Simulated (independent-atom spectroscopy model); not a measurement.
Calculated thin-foil intensities (RBEB ionisation, xraylib yields and rates) for an ideal detector. Only a fixed set of main lines is modelled (Kα, Kβ; from Sc Lℓ, Lη, Lα, Lβ1-4,6,15, Lγ1-3; from Gd Mα and Mβ, which are rough), and Siegbahn partners within 80 eV are merged at their weighted mean. Lines under 0.5 % are left out. Conditions: 120 keV beam, spectrum up to 10 keV.

**Question.** Which composition gives this spectrum?

```tsv
energy (keV)	relative intensity
0.395	1.9
0.401	0.66
0.452	4.5
0.458	1.7
0.529	0.62
1.740	100.0
1.836	2.8
2.016	1.6
2.293	41.8
2.395	15.0
2.467	3.3
2.518	1.4
2.623	0.52
2.831	0.52
4.509	19.2
4.932	2.5
```

In this model the signal per atom, relative to the largest, is 0.921 for the peak at 4.509, 0.798 for the peak at 1.740, 1.00 for the peak at 2.293.

A. Ti₂Si₁₂Mo
B. Ti₃Si₃Mo₂
C. TiSi₆Mo₂
D. Ti₂Si₆Mo

**Answer.** C. Assignments: 0.395 Ti Lℓ, 0.401 Ti Lη, 0.452 Ti Lα1,2, 0.458 Ti Lβ1, 0.529 Ti Lβ3,4, 1.740 Si Kα1,2, 1.836 Si Kβ1,3, 2.016 Mo Lℓ, 2.293 Mo Lα1,2, 2.395 Mo Lβ1, 2.467 Mo Lβ3,4, 2.518 Mo Lβ2,15, 2.623 Mo Lγ1, 2.831 Mo Lγ2,3, 4.509 Ti Kα1,2, 4.932 Ti Kβ1,3. Intensity over signal per atom gives Ti 19.2/0.921 ≈ 21, Si 100.0/0.798 ≈ 130, Mo 41.8/1.00 ≈ 42, in the ratio 1 : 6 : 2.
